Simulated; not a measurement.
Crystals of one space group, with the same sites and like axis ratios (P-6m2), relaxed and computed with DFT-PBE with PAW potentials.

```json
[
 {"crystal": "VSi", "a (Å)": "2.799", "V (Å³/atom)": "13.24", "ΔH_f (eV/atom)": "-0.34", "B₀ by P(V) fit (GPa)": "164", "spin order and moments (μB)": "moments vanished"},
 {"crystal": "TiGe", "a (Å)": "2.972", "V (Å³/atom)": "16.35", "ΔH_f (eV/atom)": "-0.43", "B₀ by P(V) fit (GPa)": "117", "spin order and moments (μB)": "not spin-polarised"},
 {"crystal": "VGe", "a (Å)": "___", "V (Å³/atom)": "___", "ΔH_f (eV/atom)": "___", "B₀ by P(V) fit (GPa)": "___", "spin order and moments (μB)": "moments vanished"},
 {"crystal": "ZrGe", "a (Å)": "3.200", "V (Å³/atom)": "19.77", "ΔH_f (eV/atom)": "-0.46", "B₀ by P(V) fit (GPa)": "102", "spin order and moments (μB)": "not spin-polarised"},
 {"crystal": "HfGe", "a (Å)": "3.168", "V (Å³/atom)": "19.26", "ΔH_f (eV/atom)": "-0.38", "B₀ by P(V) fit (GPa)": "112", "spin order and moments (μB)": "not spin-polarised"},
 {"crystal": "TaGe", "a (Å)": "3.090", "V (Å³/atom)": "17.07", "ΔH_f (eV/atom)": "-0.14", "B₀ by P(V) fit (GPa)": "164", "spin order and moments (μB)": "not spin-polarised"}
]
```

Task: Fill in the missing entries.

Result: 
- VGe, a (Å): 2.916
- VGe, V (Å³/atom): 14.56
- VGe, ΔH_f (eV/atom): -0.15
- VGe, B₀ by P(V) fit (GPa): 146

Constructed cells (a structure type filled with these elements, in neither database checked): VSi, P-6m2 (V on 1a, Si on 1f); TiGe, P-6m2 (Ti on 1a, Ge on 1f); VGe, P-6m2 (V on 1a, Ge on 1f); ZrGe, P-6m2 (Zr on 1a, Ge on 1f); HfGe, P-6m2 (Hf on 1a, Ge on 1f); TaGe, P-6m2 (Ta on 1a, Ge on 1f). Began spin-polarised and lost the moments: VSi, P-6m2 (V on 1a, Si on 1f); VGe, P-6m2 (V on 1a, Ge on 1f). All cells were relaxed under the symmetry of their starts (and spin orders); stability against distortions was not tested throughout. Rows with no word on spin ran without spin polarisation. Scalar-relativistic: spin–orbit coupling is off unless named, which matters more the heavier the elements.

Potentials: the later of the program's two PAW sets.

Formation energies count from the lowest solids of the elements computed at the same level, not from gases.
